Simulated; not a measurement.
# How much do the gradients of Sr4Nb3PO14 depend on the method?

Cell: a Materials Project structure (computed, not necessarily an observed phase), atoms as given.

```cif
data_structure
_symmetry_space_group_name_H-M 'P 1'
_symmetry_Int_Tables_number 1
_cell_length_a 4.0698
_cell_length_b 5.7881
_cell_length_c 13.3236
_cell_angle_alpha 93.721
_cell_angle_beta 98.457
_cell_angle_gamma 90.180
_cell_volume 309.76
loop_
_atom_site_label
_atom_site_type_symbol
_atom_site_fract_x
_atom_site_fract_y
_atom_site_fract_z
_atom_site_occupancy
Sr1 Sr 0.29448 0.06919 0.61310 1
Sr2 Sr 0.72293 0.55815 0.43116 1
Sr3 Sr 0.44377 0.43668 0.87929 1
Sr4 Sr 0.55432 0.95764 0.10738 1
Nb5 Nb 0.16844 0.01835 0.33066 1
Nb6 Nb 0.05475 0.45954 0.11164 1
Nb7 Nb 0.94763 0.93161 0.88101 1
P8 P 0.73826 0.56170 0.66861 1
O9 O 0.45462 0.89780 0.89525 1
O10 O 0.54872 0.43482 0.09268 1
O11 O 0.91478 0.61019 0.78567 1
O12 O 0.09342 0.17124 0.18573 1
O13 O 0.78003 0.77857 0.60914 1
O14 O 0.20950 0.29408 0.40964 1
O15 O 0.21794 0.81503 0.43632 1
O16 O 0.81819 0.34861 0.59889 1
O17 O 0.99700 0.19004 0.98091 1
O18 O 0.00418 0.67865 0.99972 1
O19 O 0.89066 0.10932 0.77208 1
O20 O 0.10751 0.69439 0.21460 1
O21 O 0.38364 0.51648 0.68840 1
O22 O 0.65520 0.98821 0.30807 1
```

Sites (sets of like atoms) are named by element and the number of their first atom in this list.

First run. The numbers come from a DFT calculation (PBE, plane waves and PAW, scalar-relativistic, 420 eV cutoff, Γ-centred 5×4×2 k-points, Fermi–Dirac smearing 0.02 eV).

```json
{"site": "Sr1", "atom": "1", "V_zz (10²¹ V/m²)": "9.49", "η": "0.58"}
{"site": "Sr2", "atom": "2", "V_zz (10²¹ V/m²)": "7.29", "η": "0.91"}
{"site": "Sr4", "atom": "4", "V_zz (10²¹ V/m²)": "4.20", "η": "0.34"}
{"site": "Nb5", "atom": "5", "V_zz (10²¹ V/m²)": "-6.31", "η": "0.10"}
{"site": "Nb6", "atom": "6", "V_zz (10²¹ V/m²)": "-7.67", "η": "0.32"}
{"site": "Nb7", "atom": "7", "V_zz (10²¹ V/m²)": "-6.31", "η": "0.29"}
{"site": "P", "atom": "8", "V_zz (10²¹ V/m²)": "3.50", "η": "0.61"}
{"site": "O11", "atom": "11", "V_zz (10²¹ V/m²)": "10.31", "η": "0.29"}
{"site": "O13", "atom": "13", "V_zz (10²¹ V/m²)": "8.63", "η": "0.15"}
{"site": "O14", "atom": "14", "V_zz (10²¹ V/m²)": "1.54", "η": "0.97"}
{"site": "O15", "atom": "15", "V_zz (10²¹ V/m²)": "-1.82", "η": "0.48"}
{"site": "O16", "atom": "16", "V_zz (10²¹ V/m²)": "10.01", "η": "0.31"}
{"site": "O18", "atom": "18", "V_zz (10²¹ V/m²)": "1.56", "η": "0.10"}
{"site": "O20", "atom": "20", "V_zz (10²¹ V/m²)": "0.94", "η": "0.17"}
```

Second run. The same atoms and settings, except that the functional is r2SCAN and the cutoff is 500 eV.

Q: What does the second run give?

A: 

```json
{"site": "Sr1", "atom": "1", "V_zz": "9.74", "η": "0.58", "change of V_zz": "+0.25"}
{"site": "Sr2", "atom": "2", "V_zz": "7.71", "η": "0.90", "change of V_zz": "+0.42"}
{"site": "Sr4", "atom": "4", "V_zz": "4.38", "η": "0.37", "change of V_zz": "+0.18"}
{"site": "Nb5", "atom": "5", "V_zz": "-6.28", "η": "0.22", "change of V_zz": "+0.03"}
{"site": "Nb6", "atom": "6", "V_zz": "-7.75", "η": "0.29", "change of V_zz": "-0.08"}
{"site": "Nb7", "atom": "7", "V_zz": "-6.00", "η": "0.29", "change of V_zz": "+0.31"}
{"site": "P", "atom": "8", "V_zz": "3.71", "η": "0.59", "change of V_zz": "+0.21"}
{"site": "O11", "atom": "11", "V_zz": "10.65", "η": "0.31", "change of V_zz": "+0.34"}
{"site": "O13", "atom": "13", "V_zz": "8.95", "η": "0.17", "change of V_zz": "+0.32"}
{"site": "O14", "atom": "14", "V_zz": "1.37", "η": "0.97", "change of V_zz": "-0.17"}
{"site": "O15", "atom": "15", "V_zz": "-1.70", "η": "0.40", "change of V_zz": "+0.12"}
{"site": "O16", "atom": "16", "V_zz": "10.43", "η": "0.31", "change of V_zz": "+0.42"}
{"site": "O18", "atom": "18", "V_zz": "1.76", "η": "0.04", "change of V_zz": "+0.20"}
{"site": "O20", "atom": "20", "V_zz": "0.89", "η": "0.37", "change of V_zz": "-0.05"}
```

The largest change of V_zz is on O16, from 10.01 to 10.43. In per cent, |V_zz| changes by +3 to +6 on Sr, -5 to +1 on Nb, +6 on P, -11 to +12 on O (all sites that start above 0.5). Where |V_zz| stays above 0.1, η moves most on O20, from 0.17 to 0.37. The table leaves out 8 of the 22 sites, with |V_zz| up to 7.32; their tensors move by 0.19 at most along any direction. The statements above cover all sites.

Without spin–orbit coupling (the program notes it for Nb and Sr) the gradients can shift by some per cent, and by up to a factor of two, as the program warns.
For the first run: The largest force is 0.9 eV/Å, so the atoms aren't at the calculated equilibrium and relaxing them would move these values.
For the second run: At this cell the r2SCAN pressure is -6 GPa, so with r2SCAN the cell would shrink if it were relaxed. The entry's cell may itself be off. The largest force is 1.3 eV/Å, so the atoms aren't at the calculated equilibrium and relaxing them would move these values.

Cost: of two timed runs behind this (inputs of 22 atoms), the shorter took 1.7 min of wall time and the longer 3.5 min, on 2 threads of Intel Xeon at 2.5 GHz (Skylake/Cascade Lake). Launch command: `dft run input.yaml --threads 2 --pin off --max-ram 5120MiB --backend cpu --events-out ev --progress --plain --runs-dir out`. The hosts were shared with other jobs. The program was a development build.
